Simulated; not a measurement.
# Sn3Ru: balancing the decomposition

These are results of DFT PBE, scalar-relativistic, plane waves, PAW, not measurements. Settings: cutoff 420 eV, Γ-centred meshes spaced at most about 0.3 Å⁻¹, and about 0.25 Å⁻¹ or finer for metals (2π included), Gaussian smearing. Cells run with spin keep no moment; the others have no spin polarisation.

The zero of energy is the elements' standard structures at the same level; no fitted shifts are applied. The references include grey tin.

Temperature and zero-point effects are left out.

A trial structure of Sn3Ru (reached from: Fe3Pt type (P4/mmm); relaxed: space group P4/mmm (No. 123), a = 4.869 Å, c = 3.708 Å) has a formation energy of 0.439 eV/atom. At its composition the lowest mixture among the elements and 4 reference phases computed alike (others may be missing) consists of these:

| phase | source | ΔE_f (eV/atom) |
| --- | --- | --- |
| Sn (solid) | element | 0.000 |
| Sn7Ru3 (Im-3m) | Materials Project | -0.181 |

Q: Write the balanced decomposition and find its energy per atom, per formula unit and per mole of formula units.

A: Balancing Sn and Ru gives 3 Sn3Ru → 2 Sn + Sn7Ru3. The left side holds 12 atoms, and the products take 2/12 (Sn) and 10/12 (Sn7Ru3) of them. The mixture therefore lies at 2/12 × (0.000) + 10/12 × (-0.181) = -0.151 eV/atom. The reaction energy is -0.151 − (0.439) = -0.590 eV/atom. Times 4 atoms that is -2.360 eV per Sn3Ru, and times 96.485 it is -228 kJ per mole of Sn3Ru. Decomposition is downhill, so the trial structure is unstable against this mixture.
